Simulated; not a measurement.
Here is the system:

Sc4N3O:
```cif
data_N3OSc4
_chemical_formula_sum 'Sc4 O1 N3'
_space_group_name_H-M_alt 'P 1'
_space_group_IT_number 1
_cell_length_a 4.44682
_cell_length_b 4.44682
_cell_length_c 4.44682
_cell_angle_alpha 90.000
_cell_angle_beta 90.000
_cell_angle_gamma 90.000
loop_
_space_group_symop_operation_xyz
  'x, y, z'
loop_
_atom_site_label
_atom_site_type_symbol
_atom_site_fract_x
_atom_site_fract_y
_atom_site_fract_z
_atom_site_occupancy
Sc1 Sc 0.00000 0.50000 0.50000 1
Sc2 Sc 0.00000 0.00000 0.00000 1
Sc3 Sc 0.50000 0.50000 0.00000 1
Sc4 Sc 0.50000 0.00000 0.50000 1
O1 O 0.50000 0.50000 0.50000 1
N1 N 0.50000 0.00000 0.00000 1
N2 N 0.00000 0.50000 0.00000 1
N3 N 0.00000 0.00000 0.50000 1
```

This is the PBEsol-relaxed structure.

### Question
All from the unnamed program at the PBEsol level (PAW), unless another level is named. Give the electronic character.

### Answer
metallic (no gap).

### Question
And the density of states at the Fermi level?

### Answer
0.16 states/eV per atom (mean over ±0.08 eV).

### Question
Next, the formation energy from the elements (no fitted shifts)?

### Answer
-2.39 eV/atom.

Space group Pm-3m. The start of the workflow was typed in or built on a structure type; neither database checked (COD, Materials Project) lists it. Whether it is the stable phase at ambient conditions was not checked. Symmetry was held in the PBEsol relaxation; its stability against distortions is not shown here. The run is not spin-polarised. With an odd number of electrons in the cell and no spin polarisation, the count alone makes it a metal. The references are the lowest solids computed at this level, not always the standard phases (solids in place of the gases).

Potentials: the earlier of the program's two PAW sets. The files were generated under PBE; for other functionals the program regenerates the frozen cores, and for LDA and PBEsol the local potential too.
